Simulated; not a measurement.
TeO2:
```xyz
12
Lattice="4.2952 0.0000 0.0000 0.0000 4.9404 0.0000 0.0000 0.0000 8.5650" Properties=species:S:1:pos:R:3 pbc="T T T"
Te     1.5582     0.1397     5.1526
Te     0.5894     4.8007     0.8701
Te     3.7058     2.3305     3.4124
Te     2.7370     2.6099     7.6949
O      3.3417     0.6939     4.6256
O      3.1011     4.2464     0.3431
O      1.1941     1.7762     3.9394
O      0.9535     3.1641     8.2219
O      0.7755     3.8089     2.4434
O      1.3721     1.1314     6.7259
O      2.9231     3.6016     6.1216
O      3.5197     1.3388     1.8391
```

Relaxed with PBEsol. Special points in fractions of this cell's reciprocal vectors: Γ (0.000, 0.000, 0.000); X (0.500, 0.000, 0.000); S (0.500, 0.500, 0.000); Y (0.000, 0.500, 0.000); Z (0.000, 0.000, 0.500); U (0.500, 0.000, 0.500); R (0.500, 0.500, 0.500); T (0.000, 0.500, 0.500).

### Question
List the band energies nearest the valence-band maximum at these points for the unnamed program at the PBEsol level (PAW).

### Answer
In eV from the valence-band maximum; about four levels below and three above (degenerate sets whole), none deeper than 8.9 eV; points with the same levels are listed once.

| k | below | above |
|---|---|---|
| Γ | -1.11 -1.06 -0.44 -0.06 | 3.71 4.17 4.25 |
| X | -0.69 -0.69 -0.21 -0.21 | 3.46 3.46 4.71 4.71 |
| S | -0.49 -0.49 -0.41 -0.41 | 3.50 3.50 3.77 3.77 |
| Y | -0.89 -0.89 -0.42 -0.42 | 3.76 3.76 4.42 4.42 |
| Z | -0.74 -0.74 -0.18 -0.18 | 3.37 3.37 4.64 4.64 |
| U | -0.74 -0.74 -0.32 -0.32 | 3.71 3.71 3.77 3.77 |
| R | -0.51 -0.51 -0.51 -0.51 | 3.84 3.84 3.84 3.84 |
| T | -1.02 -1.02 -0.54 -0.54 | 3.89 3.89 4.55 4.55 |

Space group P2_12_12_1. The workflow started from a Materials Project entry (that database holds measured and hypothetical structures alike); the Crystallography Open Database files this formula in space group No. 19, but the cells were not matched. Its standing as an ambient phase is unchecked. The PBEsol relaxation kept the symmetry of its start; whether a distortion lowers the energy is not shown. Spin–orbit coupling is left out wherever it is not named.

Potentials: the earlier of the program's two PAW sets. The files were generated under PBE; for other functionals the program regenerates the frozen cores, and for LDA and PBEsol the local potential too.
